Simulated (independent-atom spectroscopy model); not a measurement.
Simulated for a thin foil from relativistic binary-encounter-Bethe cross sections with tabulated yields, Coster-Kronig feeding and branching; no absorption or detector response. Only a fixed set of main lines is modelled (Kα, Kβ; from Sc Lℓ, Lη, Lα, Lβ1-4,6,15, Lγ1-3; from Gd Mα and Mβ, which are rough), and Siegbahn partners within 80 eV are merged at their weighted mean. Lines under 0.5 % are left out. Conditions: 60 keV beam, spectrum up to 40 keV.

Task: Every element of the compound shows at least one peak. Which elements are present, and in what ratio?

| energy (keV) | relative intensity |
| --- | --- |
| 1.902 | 2.5 |
| 1.996 | 0.71 |
| 2.166 | 64.1 |
| 2.257 | 22.9 |
| 2.329 | 5.2 |
| 2.367 | 1.6 |
| 2.462 | 0.57 |
| 2.664 | 0.78 |
| 3.335 | 3.8 |
| 3.606 | 1.3 |
| 3.768 | 100.0 |
| 4.029 | 44.6 |
| 4.101 | 18.2 |
| 4.173 | 0.79 |
| 4.302 | 13.3 |
| 4.572 | 6.1 |
| 4.829 | 3.8 |
| 16.521 | 6.0 |
| 16.615 | 11.5 |
| 18.617 | 2.9 |
| 27.202 | 3.7 |
| 27.472 | 6.9 |
| 30.978 | 2.0 |

In this model the signal per atom, relative to the largest, is 1.00 for the peak at 2.166, 0.780 for the peak at 3.768.

Result: NbTe₂. Assignments: 1.902 Nb Lℓ, 1.996 Nb Lη, 2.166 Nb Lα1,2, 2.257 Nb Lβ1, 2.329 Nb Lβ3,4, 2.367 Nb Lβ2,15, 2.462 Nb Lγ1, 2.664 Nb Lγ2,3, 3.335 Te Lℓ, 3.606 Te Lη, 3.768 Te Lα1,2, 4.029 Te Lβ1, 4.101 Te Lβ3,4, 4.173 Te Lβ6, 4.302 Te Lβ2,15, 4.572 Te Lγ1, 4.829 Te Lγ2,3, 16.521 Nb Kα2, 16.615 Nb Kα1, 18.617 Nb Kβ1,3, 27.202 Te Kα2, 27.472 Te Kα1, 30.978 Te Kβ1,3. Intensity over signal per atom gives Nb 64.1/1.00 ≈ 64, Te 100.0/0.780 ≈ 130, in the ratio 1 : 2.
